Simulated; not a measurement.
Ti$_{2}$NS$_{2}$:
```yaml
crystal:
  lattice:
    - [3.18093, 0.00000, 0.00000]
    - [-1.59046, 2.75476, 0.00000]
    - [0.00000, 0.00000, 37.00000]
  atoms:
    - { symbol: S, position: [0.33333, 0.66667, 0.42671] }
    - { symbol: Ti, position: [0.66667, 0.33333, 0.46830] }
    - { symbol: N, position: [0.00000, 0.00000, 0.50000] }
    - { symbol: Ti, position: [0.33333, 0.66667, 0.53170] }
    - { symbol: S, position: [0.66667, 0.33333, 0.57329] }
```
Free-standing layer in the xy plane with vacuum along z and no interaction between images.

In-plane strain on the PBE-relaxed layer, atoms relaxed; the unnamed program at the PBE level (PAW). Strained cells keep their symmetry and size, so buckling under compression is not allowed; words on stability below refer to the unstrained layer.

```tsv
strain x / y (%)	ΔE (meV/atom)	tension xx (N/m)	tension yy (N/m)	thickness (Å)	work function (eV)
-4 / -4	46.6	-11.55	-11.55	5.57	5.64
-2 / -2	11.3	-5.33	-5.33	5.49	5.72
-1 / 0	1.1	-2.06	-0.50	5.44	5.77
0 / 0	0.0	0.00	0.00	5.42	5.79
1 / 0	1.1	1.93	0.49	5.41	5.81
2 / 2	10.5	4.56	4.56	5.36	5.85
4 / 4	39.7	8.28	8.28	5.29	5.90
```

Space group P-3m1 (M2XT2 MXene (fcc sites)-type). The layer was typed in or built on a layer type; whether it exists free-standing was not checked. Symmetry was held in the PBE relaxation; whether a distortion lowers the energy is not shown. The workflow began spin-polarised and lost its moments.

Potentials: the later of the program's two PAW sets.
